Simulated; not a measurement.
# Cm3Tl (antiAuCu3 structure)

The computed numbers are results of PBEsol, scalar-relativistic (collinear spin) in a plane-wave PAW code at 420 eV, Γ-centred 6×6×6 mesh, 0.05 eV Gaussian smearing; PAW files: the program's generated set soft_2.

```cif
data_structure
_symmetry_space_group_name_H-M 'P 1'
_symmetry_Int_Tables_number 1
_cell_length_a 4.7835
_cell_length_b 4.7835
_cell_length_c 4.7835
_cell_angle_alpha 90.000
_cell_angle_beta 90.000
_cell_angle_gamma 90.000
_cell_volume 109.46
loop_
_atom_site_label
_atom_site_type_symbol
_atom_site_fract_x
_atom_site_fract_y
_atom_site_fract_z
_atom_site_occupancy
Cm1 Cm 0.00000 0.50000 0.50000 1
Cm2 Cm 0.50000 0.50000 0.00000 1
Cm3 Cm 0.50000 0.00000 0.50000 1
Tl1 Tl 0.00000 0.00000 0.00000 1
```

The start was a prototype's sites filled with these elements, not a measured cell.

Magnetic state: ferromagnetic, site spin moments Cm 7.07 μB.

**Question.** Which orbitals carry the states at the Fermi level, and how many states are there?

**Answer.** Within 0.1 eV of it: Cm 6d 52 %, Cm 5f 35 % (shares among the projected shells; no valence p shell of Cm is among them). The Fermi level sits on a steep edge: the density of states is 3.8, 6.2 and 9.9 states/eV per cell at −0.1, 0 and +0.1 eV.

Density of states (tetrahedra, averaged over 0.3 eV; states/eV per cell of 4 atoms; energy in eV from the Fermi level; projections on Löwdin-orthogonalised atomic orbitals, summed over sites):

```csv
E,total,Cm 5f up,Cm 5f down,Cm 6d up,Cm 6d down,Tl 6p
-4.60,0.0,0.0,0.0,0.0,0.0,0.0
-4.30,0.2,0.0,0.0,0.0,0.0,0.1
-4.00,1.4,0.2,0.0,0.5,0.0,0.2
-3.70,1.0,0.2,0.0,0.3,0.0,0.2
-3.40,7.1,6.3,0.0,0.4,0.0,0.2
-3.10,32.7,30.5,0.0,1.1,0.1,0.4
-2.80,32.8,30.0,0.0,0.7,0.6,0.5
-2.50,1.5,0.5,0.0,0.2,0.2,0.3
-2.20,1.7,0.4,0.0,0.5,0.1,0.3
-1.90,2.0,0.2,0.0,0.8,0.2,0.4
-1.60,2.0,0.1,0.1,0.4,0.7,0.5
-1.30,4.4,0.3,0.1,2.2,0.8,0.6
-1.00,4.7,0.2,0.3,1.8,1.2,0.7
-0.70,4.6,0.1,0.6,1.2,1.5,0.8
-0.40,4.0,0.1,0.4,1.9,0.7,0.6
-0.10,4.0,0.1,0.8,1.5,0.8,0.6
0.20,11.6,0.0,7.5,1.0,2.5,0.2
0.50,15.0,0.1,11.9,1.2,1.2,0.2
0.80,21.9,0.0,19.3,1.0,1.0,0.2
1.10,24.8,0.1,20.4,2.7,0.8,0.3
1.40,6.3,0.1,2.9,2.0,0.6,0.5
1.70,4.2,0.0,1.8,0.6,1.3,0.2
2.00,2.7,0.0,0.8,0.4,1.2,0.1
2.30,2.5,0.0,0.5,0.5,1.0,0.1
2.60,4.2,0.0,0.5,1.1,1.8,0.2
2.90,5.1,0.0,0.5,1.5,2.1,0.3
3.20,3.9,0.0,0.2,1.9,1.0,0.1
3.50,3.8,0.0,0.1,2.5,0.4,0.1
3.80,2.9,0.0,0.1,1.9,0.3,0.1
4.10,4.9,0.0,0.1,2.4,1.2,0.1
4.40,5.5,0.0,0.1,2.4,1.8,0.1
```

Without a U the 5f levels of Cm lie too near the Fermi level, so their share of the states there, and what hangs on it, is overstated. For elements this heavy, spin–orbit coupling would shift levels and gaps; it isn't included here. The program found that the saved state from which it went on wasn't the lowest. Site moments are of spin, integrated over atomic spheres. Only parallel moments were tried, so the real magnetic order may be another.

Cost: the run behind this (4 atoms in its input, 2 SCF iterations) took 15 s (wall time) on 4 threads (processor not recorded). The program was a development build.
